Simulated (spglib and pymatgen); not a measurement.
CaH2O2: trigonal, a = 3.5793 Å, b = 3.5793 Å, c = 4.8214 Å, α = 90.00°, β = 90.00°, γ = 120.00°.

Compute d for (2 1 -2) and (-2 3 3) and their interplanar angle.

d(2 1 -2) = 1.054 Å, d(-2 3 3) = 0.947 Å, angle between normals 98.8°; both lie in the zone [9 -2 8].

Give the spacings of the planes (1 -2 1) and (-1 2 1) and the angle between them.

d(1 -2 1) = 1.678 Å, d(-1 2 1) = 1.678 Å, angle between normals 139.3°; both lie in the zone [-2 -1 0].

Compute d for (320) and (130) and their interplanar angle.

d(320) = 0.711 Å, d(130) = 0.860 Å, angle between normals 22.7°; both lie in the zone [001].

The structure is the DFT-relaxed one (GGA, GGA+U or r2SCAN) of Materials Project entry mp-23879. By spglib and pymatgen, symprec 0.01 Å.
